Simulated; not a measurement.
## How far is this MgO from the hull?

Level of theory: DFT PBE, scalar-relativistic, plane waves, PAW. Settings: cutoff 420 eV, Γ-centred meshes spaced at most about 0.3 Å⁻¹ (2π included), Gaussian smearing. No spin polarisation.

Energies over the elements count from the elements' standard structures at the same level (O₂ as a molecule), with no fitted energy shifts.

These are static total energies at zero pressure.

The competitors are the elements and 2 reference phases of this chemical system (from databases or known types: MgO, MgO2), relaxed at the same level; other known phases may be missing.

The candidate was reached from: 4-connected net, two elements spread over the vertices, changed on relaxing.

```
Mg O
1.0
     2.75758   -2.75879    0.00000
     2.75758    2.75879    0.00000
     0.00000    0.00000    5.68754
Mg O
3 3
Direct
  0.00000 0.00000 0.00193
  0.24317 0.24317 0.59713
  0.75683 0.75683 0.59713
  0.00000 0.00000 0.32683
  0.25056 0.74943 0.73849
  0.74943 0.25056 0.73849
```

Problem. Is it stable, and against what?

Solution. Not the lowest form: another structure of the same formula lies lower. Its formation energy is -2.038 eV/atom. The lowest competing phase at this composition is this:

```tsv
phase	space group	source	share of atoms	ΔE_f (eV/atom)
MgO	Fm-3m (No. 225)	Materials Project	1.0000	-2.685
```

The candidate lies 0.65 eV/atom above this phase. The candidate matches no cell in the subsets of the Crystallography Open Database and the Materials Project at hand. The margin is far too high for a likely synthesis.
